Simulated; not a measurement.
AcB: competing structure types

Computed with an electronic-structure code (plane waves, PAW, 600 eV cutoff): PBE, scalar-relativistic, spin polarisation where moments were expected, Gaussian smearing of 0.05 eV.

3 relaxed cells of AcB are compared, each from another structure type and at zero pressure. Energies are at 0 K and, with meshes that differ between cells, good to about 5 meV/atom.

```
     start  final group  ΔE (meV/atom)  V (Å³/atom)  gap (eV)  B0 (GPa)  unlike neighbours of Ac  their mean distance (Å)
  CrB-type         Cmcm              0        24.87     metal         –                        6                     2.98
rocksalt*‡        Fm-3m            761        25.46     metal         –                        6                     2.94
   WC-type        P-6m2            814        25.09     metal        53                        6                     2.93
```

Unlike neighbours are counted within 20 % of the shortest unlike distance from the first Ac site.

The lowest is the CrB-type start (final group Cmcm), 761 meV/atom under the rocksalt start (final group Fm-3m); for scale, kT at 300 K is 26 meV.

Most of these cells are trial structures from prototypes, so the list needn't hold the true ground state. * A small displacement or strain of this cell lowered its energy, so it isn't a true minimum. ‡ The elastic check found it unstable, so the cell may be held only by its symmetry; for metals the mesh of that check is too coarse to be sure. No mark: no distortion tried lowers the energy by 0.5 meV/atom or more (2 in metals), or none was tried. Spin–orbit coupling is left out, which matters for the heaviest elements here. In AcB the metal gives fewer electrons than the anions want; such holes in the anion p band tend to pair the anions or to polarise, which a symmetric cell run without spin polarisation may not show, so these metals and their energies are less sure.

All runs used the PAW datasets of the set soft_2.

Wall-clock times, where recorded: PBE single point (10 runs, 2 to 4 atoms), 8 s to 5 min each; PBE fixed-volume relaxation (7 runs, 2 atoms), 14 to 20 s each. They ran on 2 threads (processor not recorded). This isn't a like-for-like benchmark. The program was a development build.
